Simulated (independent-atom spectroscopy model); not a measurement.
# Mg₃Mn₅B₄O₁₆: electron backscattering and penetration

Material: Mg₃Mn₅B₄O₁₆, density 3.723 g/cm³ (from a DFT-relaxed cell). Monte Carlo simulation with 6000 electron tracks, free-atom Dirac elastic cross sections and the Joy-Luo stopping power; no straggling, secondaries or channelling.

Beam tilt 70° from the normal.

| beam (keV) | backscatter coefficient | mean exit energy / beam energy | depth holding 99 % of tracks (nm) | median deposition depth (nm) | radius holding 90 % of exits (nm) |
| --- | --- | --- | --- | --- | --- |
| 3 | 0.47 | 0.74 | 82 | 18 | 62 |
| 5 | 0.48 | 0.74 | 190 | 43 | 140 |
| 20 | 0.48 | 0.77 | 2000 | 500 | 1500 |

Run: 0.62 s of CPU time on 1 thread of Intel(R) Xeon(R) Processor @ 2.60GHz (shared host), peak memory 0.87 GiB.
